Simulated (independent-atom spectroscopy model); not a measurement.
**X-ray reflectivity of Cu / Al₂O₃**

Calculated: specular X-ray reflectivity by Parratt recursion with Névot-Croce roughness and Henke factors; no beam divergence or background; θ is the grazing angle of incidence, not 2θ. Photon energy 8047.8 eV; layers from the top.

| layer | density (g/cm³) | thickness (nm) | roughness of its top (nm) |
| --- | --- | --- | --- |
| Cu | 8.96 | 6.23 | 0.55 |
| Al₂O₃ | 3.95 | substrate | 0.97 |

(θ (°), log₁₀ R): (0.100, -0.01), (0.150, -0.01), (0.200, -0.01), (0.250, -0.02), (0.300, -0.12), (0.350, -0.29), (0.400, -0.47), (0.450, -0.68), (0.500, -0.91), (0.550, -1.18), (0.600, -1.47), (0.650, -1.81), (0.700, -2.17), (0.750, -2.55), (0.800, -2.82), (0.850, -2.90), (0.900, -2.88), (0.950, -2.86), (1.000, -2.87), (1.050, -2.93), (1.100, -3.01), (1.150, -3.13), (1.200, -3.28), (1.250, -3.44), (1.300, -3.61), (1.350, -3.79), (1.400, -3.94), (1.450, -4.07), (1.500, -4.16), (1.550, -4.22), (1.600, -4.27), (1.650, -4.33), (1.700, -4.40), (1.750, -4.48), (1.800, -4.58), (1.850, -4.68), (1.900, -4.80), (1.950, -4.91), (2.000, -5.02), (2.050, -5.14), (2.100, -5.24), (2.150, -5.34), (2.200, -5.43), (2.250, -5.53), (2.300, -5.62), (2.350, -5.71), (2.400, -5.81), (2.450, -5.91), (2.500, -6.01), (2.550, -6.11), (2.600, -6.22), (2.650, -6.32), (2.700, -6.43), (2.750, -6.53), (2.800, -6.64), (2.850, -6.75), (2.900, -6.85), (2.950, -6.96), (3.000, -7.07), (3.050, -7.18)

The reflectivity stays below one half from 0.4° on. Away from its ends the grid shows 1 minimum deeper than 0.02 in log₁₀ R, and log₁₀ R is -7.2 at 3.05°.
